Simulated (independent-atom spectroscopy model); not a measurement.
# X-ray reflectivity of SiC / InP

Calculated: specular X-ray reflectivity by Parratt recursion with Névot-Croce roughness and Henke factors; no beam divergence or background; θ is the grazing angle of incidence, not 2θ. Photon energy 8047.8 eV; layers from the top.

| layer | density (g/cm³) | thickness (nm) | roughness of its top (nm) |
| --- | --- | --- | --- |
| SiC | 2.78 | 25 | 0.42 |
| InP | 4.81 | substrate | 0.51 |

```tsv
θ (°)	log₁₀ R
0.09	-0.01
0.13	-0.01
0.17	-0.01
0.21	-0.02
0.25	-0.09
0.29	-0.41
0.33	-1.00
0.37	-2.86
0.41	-1.61
0.45	-1.76
0.49	-2.63
0.53	-2.75
0.57	-2.30
0.61	-2.46
0.65	-3.22
0.69	-3.31
0.73	-2.84
0.77	-2.92
0.81	-3.51
0.85	-3.89
0.89	-3.31
0.93	-3.28
0.97	-3.71
1.01	-4.40
1.05	-3.78
1.09	-3.62
1.13	-3.89
1.17	-4.62
1.21	-4.28
1.25	-3.96
1.29	-4.09
1.33	-4.66
1.37	-4.79
1.41	-4.33
1.45	-4.31
1.49	-4.70
1.53	-5.24
1.57	-4.73
1.61	-4.57
1.65	-4.80
1.69	-5.40
1.73	-5.18
1.77	-4.86
1.81	-4.95
1.85	-5.42
1.89	-5.63
1.93	-5.21
1.97	-5.15
2.01	-5.46
2.05	-5.95
2.09	-5.60
2.13	-5.41
2.17	-5.57
2.21	-6.06
2.25	-6.02
2.29	-5.71
2.33	-5.74
2.37	-6.10
2.41	-6.40
2.45	-6.06
```

The reflectivity stays below one half from 0.29° on. Away from its ends the grid shows 13 minima deeper than 0.02 in log₁₀ R, and log₁₀ R is -6.1 at 2.45°.
